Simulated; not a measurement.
The relaxed structure here is a generated cell of InP: the first start was made by a random draw of sites in a space group, and the end was not matched to a known phase here, so it may be hypothetical. Known forms of InP include space group No. 216.

The end point of a relaxation of InP. Space group C2/m (No. 12). These are r2SCAN (plane waves to 500 eV, PAW, scalar-relativistic) values and carry that method's errors.

Space group C2/m (No. 12); a = 6.509 Å, b = 5.447 Å, c = 5.284 Å, α = γ = 90.00°, β = 109.93°

| atom | site | symmetry | x | y | z |
|---|---|---|---|---|---|
| In | 4i | m | 0.1286 | 0.5000 | 0.2989 |
| P | 4i | m | 0.0139 | 0.0000 | 0.2103 |
(The calculation used a cell of 4 atoms; values per cell refer to that cell.)

```json
{
 "volume_per_atom": "22.01 Å³",
 "band_gap": "zero (metallic)",
 "Density of states at the Fermi level": "about 0.26 states/eV/atom (0.05 eV Fermi–Dirac broadening, 12×12×10 k-mesh)",
 "shortest_distances": "P–P 2.17 Å; In–P 2.70 Å; In–In 3.03 Å",
 "k-mesh": "12×12×10"
}
```

Band energies at high-symmetry points (eV from the Fermi level; labels of this space group; no spin-orbit coupling), from −5 eV up to 2.4 eV:

| point | energies |
|---|---|
| Γ | -3.61 -3.61 -3.52 -1.53 -1.51 -0.02 |
| C | -4.57 -2.14 -1.71 0.35 |
| C2 | -4.57 -2.14 -1.71 0.35 |
| Y2 | -2.09 -1.47 0.00 |
| M2 | -4.69 -4.46 -3.90 -3.67 -2.73 -2.08 1.41 |
| D | -4.15 -4.07 -2.32 -1.06 -0.84 1.48 |
| D2 | -4.15 -4.07 -2.32 -1.06 -0.84 1.48 |
| A | -4.48 -3.83 -3.73 -2.28 -1.38 -1.25 -0.44 1.36 |

No spin polarisation in the result.

It was reached from a disturbed copy of a Pmma (No. 51) cell, against which it lies -0.21 eV/atom.
